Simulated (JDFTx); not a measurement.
```yaml
surface: AlRh(110), Al/Rh outermost, slab composition Al4Rh4
bulk: AlRh, Pm-3m, lattice of mp-364 (not re-optimised)
slab: 8 atoms in 4 planes, 1x1, 6.3 Å between the outermost planes
in-plane cell: 2.977 × 4.211 Å, 12.54 Å²
cell_height: 22.3 Å
sampling: 8×6×1 k mesh, Fermi smearing 0.01 Ha, no spin polarisation
```

Whether this polymorph is the ambient one wasn't checked.

Level of theory: PBE, GBRV ultrasoft potentials, plane waves to 20/100 Ha; code: a modified build of JDFTx. Vacuum. The outer atoms relax from bulk positions, keeping the cell's symmetry; the lattice is not PBE's own optimum in this code, and that strain can shift the moves by a few hundredths of an ångström. Input:

```
lattice \
  5.6263193854 0.0000000000 0.0000000000 \
  0.0000000000 7.9568171744 0.0000000000 \
  0.0000000000 0.0000000000 42.1408925792
coords-type Lattice
ion Al 0.0000000000 0.5000000000 -0.1416109750 1
ion Al 0.0000000000 0.0000000000 -0.0472036580 0
ion Al 0.0000000000 0.5000000000 0.0472036580 0
ion Al 0.0000000000 0.0000000000 0.1416109750 1
ion Rh 0.5000000000 0.0000000000 -0.1416109750 1
ion Rh 0.5000000000 0.5000000000 -0.0472036580 0
ion Rh 0.5000000000 0.0000000000 0.0472036580 0
ion Rh 0.5000000000 0.5000000000 0.1416109750 1
ion-species pseudo/al_pbe_v1.upf
ion-species pseudo/rh_pbe_v1.4.upf
elec-cutoff 20 100
elec-ex-corr gga-PBE
coulomb-interaction Slab 001
coulomb-truncation-embed 0 0 0
kpoint-folding 8 6 1
elec-smearing Fermi 0.01
lcao-params 10
elec-n-bands 50
electronic-scf nIterations 100 energyDiffThreshold 1e-07
ionic-minimize nIterations 10 energyDiffThreshold 1e-5 knormThreshold 4e-4
dump-name vac.$VAR
dump End State Ecomponents EigStats BandEigs Forces ElecDensity IonicPositions Fillings Kpoints Dtot
```

How far do the free atoms of the upper face move along the normal, and how much energy is released?

Al (atom 4) 0.12 Å, Rh (atom 8) -0.05 Å (positive: outward). The free energy falls by 0.102 eV per cell, 65 mJ/m².
